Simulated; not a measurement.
An input:

Input:
```yaml
crystal:
  lattice:
    - [3.1216495079, 0.0, 0.0]
    - [-1.560824754, 2.7034277756, 0.0]
    - [0.0, 0.0, 5.2323369248]
  atoms:
    - { symbol: Si, position: [0.3333333333, 0.6666666667, 0.25] }
    - { symbol: Si, position: [0.6666666667, 0.3333333333, 0.75] }
    - { symbol: C, position: [0.3333333333, 0.6666666667, 0.75] }
    - { symbol: C, position: [0.6666666667, 0.3333333333, 0.25] }
kpoints:
  mp_grid: { grid: [10, 10, 6] }
basis: { xc_grid: 2 }
hamiltonian:
  xc: pbe
  dispersion: d3bj
  pseudopotentials: { kind: paw }
scf:
  occupations: { method: gaussian, width: 0.01 }
relax:
  f_tol: 0.01
  max_steps: 60
  cell: { stress_tol: 0.03 }
output: { eigenvalues: true }
```

**Question.** How many symmetry operations and irreducible k-points will the run report?

**Answer.** 24 operations, 56 of 600 k-points.

**Question.** With a cutoff of 420 eV, how many plane waves at Γ?

**Answer.** 881.

It took around 12 core-seconds (rough) on shared server cores.

Space group P6_3/mmc. The start of the workflow was typed in or built on a structure type; neither database checked (COD, Materials Project) lists it. It is not the phase usual at ambient conditions (space group No. 186, 216). The cell was relaxed with PBE+D3(BJ) under the symmetry of its start; its stability against distortions is not shown here. Its formation energy is positive at this level, so the cell may be metastable or incomplete.

Potentials: the later of the program's two PAW sets.

The program is a plane-wave DFT code.
